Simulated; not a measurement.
A distorted cell of WSe₂ (space group P6_3/mmc):

```xyz
6
Lattice="3.3802 0.0000 0.0000 -1.6901 2.9274 0.0000 0.0000 0.0000 13.4713" Properties=species:S:1:pos:R:3 pbc="T T T"
W      1.6901     0.9758    10.1035
W      0.0000     1.9516     3.3678
Se     0.0000     1.9516    11.7441
Se     1.6901     0.9758     1.7272
Se     1.6901     0.9758     5.0085
Se     0.0000     1.9516     8.4629
```

The numbers are results of r2SCAN+rVV10 (plane waves to 500 eV, PAW, scalar-relativistic), not measurements. k mesh 9×9×2 (Γ-centred), Fermi-Dirac smearing 0.05 eV. The energy includes the smearing's −TS. Compression counts positive. Spin-orbit coupling is left out, though W is heavy. The relaxation of WSe2 began in P-3m1 and ended in this group. WSe2 is run without spin polarisation. WSe2 was relaxed with its symmetry unable to fall.

Question: What is the stress tensor (GPa)?

Answer: 
```
   -5.5      0.0      0.0
    0.0     -5.5      0.0
    0.0      0.0     -1.1
```
The pressure, a third of the trace, is -4.0 GPa.

Question: It is the relaxed cell scaled evenly to V/V₀ = 1.075, atoms relaxed where free. What is its energy relative to the relaxed cell?

Answer: 20.7 meV/atom.

(Under strain, the slope of the energy per volume gives the stress and its curvature an elastic modulus.)
